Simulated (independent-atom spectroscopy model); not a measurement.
## X-ray reflectivity of GaP / MgO

Calculated: specular X-ray reflectivity by Parratt recursion with Névot-Croce roughness and Henke factors; no beam divergence or background; θ is the grazing angle of incidence, not 2θ. Photon energy 6930.3 eV; layers from the top.

```tsv
layer	density (g/cm³)	thickness (nm)	roughness of its top (nm)
GaP	3.74	11.2	0.96
MgO	3.58	substrate	0.53
```

(θ (°), log₁₀ R): (0.100, -0.01), (0.150, -0.02), (0.200, -0.03), (0.250, -0.04), (0.300, -0.08), (0.350, -1.03), (0.400, -1.44), (0.450, -1.67), (0.500, -1.89), (0.550, -2.12), (0.600, -2.37), (0.650, -2.63), (0.700, -2.87), (0.750, -3.06), (0.800, -3.18), (0.850, -3.28), (0.900, -3.39), (0.950, -3.53), (1.000, -3.70), (1.050, -3.91), (1.100, -4.14), (1.150, -4.34), (1.200, -4.47), (1.250, -4.54), (1.300, -4.60), (1.350, -4.68), (1.400, -4.81), (1.450, -5.00), (1.500, -5.24), (1.550, -5.53), (1.600, -5.79), (1.650, -5.90), (1.700, -5.89), (1.750, -5.88), (1.800, -5.94), (1.850, -6.06), (1.900, -6.27), (1.950, -6.59), (2.000, -7.05), (2.050, -7.61)

The reflectivity stays below one half from 0.35° on. Away from its ends the grid shows no minima deeper than 0.02 in log₁₀ R, and log₁₀ R is -7.6 at 2.05°.
